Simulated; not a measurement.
Level of theory: DFT, PBE, scalar-relativistic, no spin polarisation; plane waves to 600 eV with PAW datasets, 12×12×12 k-mesh, Gaussian smearing of 0.05 eV; PAW files: the program's generated set soft_2.

A compound XTl2 has these computed properties.

| Quantity | Value |
| --- | --- |
| Space group | I4/mmm (No. 139) |
| Conventional cell | a = 3.999 Å, b = 3.999 Å, c = 12.412 Å, α = 90.00°, β = 90.00°, γ = 90.00° |
| Volume | 33.08 Å³/atom |
| Band gap | zero (metallic) |
| Density of states at the Fermi level | 0.91 states/(eV·atom) |
| Bader charges | X 1.11; Tl -0.55 e |
| f electrons (orthogonalised atomic orbitals) | X 0.35 |
| Formation energy from the elements (0 K, uncorrected) | -0.21 eV/atom |
| Bulk modulus (Birch–Murnaghan) | 36 GPa |
| Pressure derivative B0′ | 5.0 |

Sites: X on 2a, Tl on 4e.

Which element is X?
A. Ac
B. Th
C. Pa
D. Fr

A. X is Ac, so the compound is AcTl2.

The start was a prototype's sites filled with these elements, not a measured cell.

No spin–orbit coupling, a notable omission for heavy elements.

Wall time of the runs with 3 atoms in the input, where recorded: PBE fixed-volume relaxation (7 runs), 89 s to 4.2 min each; PBE single point, 4.1 min. They ran on 2 threads (processor not recorded). The times give a sense of scale, and aren't a controlled comparison. The program was a development build.
